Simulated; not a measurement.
hypothetical Al$_{2}$O$_{3}$ (space group Cc)

```xyz
10
Lattice="4.9112 -2.7651 0.0000 4.9112 2.7651 0.0000 -3.0915 0.0000 4.7871" Properties=species:S:1:pos:R:3 pbc="T T T"
Al    -0.7914     0.4237     2.4762
Al     0.7544    -0.4237     0.0826
Al     5.7852     0.3083     2.3563
Al     4.2394    -0.3083     4.7499
O     -1.1414     0.7904     4.2351
O      0.4043    -0.7904     1.8416
O      5.9024     0.0204     4.1338
O      7.4481    -0.0204     1.7402
O      3.1866     0.9023     4.1521
O      4.7323    -0.9023     1.7585
```

The slice is a (100) plane (indices of the conventional cell) through the point (0.434, 0.761, 0.867) (fractional), spanned by u = [1 -1 0] and v = [001] in vectors of this cell: u (5.53 Å) and v (5.70 Å, at 90° to u). It covers one period; positions are fractions (u, v).

The numbers are results of PBE (plane waves to 420 eV, PAW, scalar-relativistic), not measurements. k mesh 7×7×7. Inside the PAW spheres the values are not all-electron values, and peaks at nuclei hang on which shells count as valence. Al2O3 was placed on the given prototype; in this space group it isn't among the measured cells at hand, so it is a hypothetical phase, unless it forms under other conditions; the measured ambient cells at hand have space group No. 167. Al2O3 was relaxed with its symmetry unable to fall.

### Question
Sketch the electron localisation function (ELF) on this plane as a map.

### Answer
```
|xx8998621136899999998521258998x|
|8899985201368999999975211479998|
|9999874101357999999875211368999|
|9998752100246899999874210247899|
|8887531000135789999864210135788|
|7654210000012468998753110013466|
|3321000000011235665321100001123|
|1100000011111111100000000000001|
|0000001223332110000000000000000|
|00000134566654200xxx00012110000|
|00012456788887510xxx00134432100|
|000146789999998400xx01577665321|
|1012578999999997200004898887642|
|1012689998789998510037999998764|
|211268998xxx8999620158999999875|
|311268998xxx7999621258999999986|
|311258998xxx8998521258999999986|
|3101589998889997411257999999986|
|3101378999999986311247899999986|
|2101257899999875210247899999875|
|1000135688888753100146899998753|
|0000012456766531000135789987531|
|0000000123333110000112356654211|
|1110000001110000000000000111111|
|3322100000000000000000000000123|
|6654321000000001121000xxx002456|
|8877642100000123444100xxx015788|
|99987642000123466775100x0038999|
|9999875210124577889851000169999|
|7899986310136789999973000489998|
|xx8998631125789999998610169998x|
|xx8999631136899999998621268997x|
```
Scale: ten equal steps from 0.00 (start of '0') to 0.85 (end of '9'), in the order '0123456789'. Values: electron localisation function (ELF). The map has 31 points along u (one character each, u = 0 at the left) and 32 along v (v = 0 in the bottom row). Points within 0.3 Å of a nucleus are blanked (x), as the pseudised field means little there.
